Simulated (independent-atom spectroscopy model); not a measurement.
# Microprobe k-ratios of LaGd₃Br₄O₄

Material: LaGd₃Br₄O₄, density 6.215 g/cm³ (from a DFT-relaxed cell). Simulated microprobe data: single-scattering Monte Carlo (8000 tracks, Dirac elastic cross sections, Joy-Luo stopping), k-ratios against notional pure-element standards, absorption on the way out, no fluorescence or Coster-Kronig feeding. H to Be give no line. Absorption of lines under 1 keV comes from tables that are poor there, so their k-ratios are uncertain by tens of per cent; lines near an edge of the matrix are ill-defined too.

Beam 25 keV at normal incidence, take-off angle 40°.

```csv
line,mass share (%),k-ratio,k / mass fraction,escaping fraction,mean depth (nm)
La Lα,14.0,0.128,0.92,0.81,610
Gd Lα,47.4,0.435,0.92,0.87,570
Br Lα,32.1,0.134,0.42,0.22,690
O Kα,6.4,0.0204,0.32,0.10,720
```

Run: 1.0 s of CPU time on 1 thread of Intel(R) Xeon(R) Processor @ 2.60GHz (shared host), peak memory 0.87 GiB. The time includes the standards where they had not yet been cached.
